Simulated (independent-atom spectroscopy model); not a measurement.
Calculated for a thin film: kinematic factor at the mean atomic weight, Rutherford cross section in the laboratory frame with L'Ecuyer screening, area = atoms × cross section. Energy loss, isotope splitting and nuclear resonances are left out, resolution is ideal, and atoms about as light as the ion give no peak. Conditions: 2 MeV ⁴He ions, scattering angle 165°.

Q: Every element of the compound shows at least one peak. Which elements are present, and in what ratio?

```
energy (keV)  relative intensity
         150                 1.2
         732                17.0
        1688               100.0
```

In this model the signal per atom, relative to the largest, is 0.00247 for the peak at 150, 0.0339 for the peak at 732, 1.00 for the peak at 1688.

A: Li₅NbO₅. Assignments: 150 Li, 732 O, 1688 Nb. Intensity over signal per atom gives Li 1.2/0.00247 ≈ 500, O 17.0/0.0339 ≈ 500, Nb 100.0/1.00 ≈ 100, in the ratio 5 : 5 : 1.
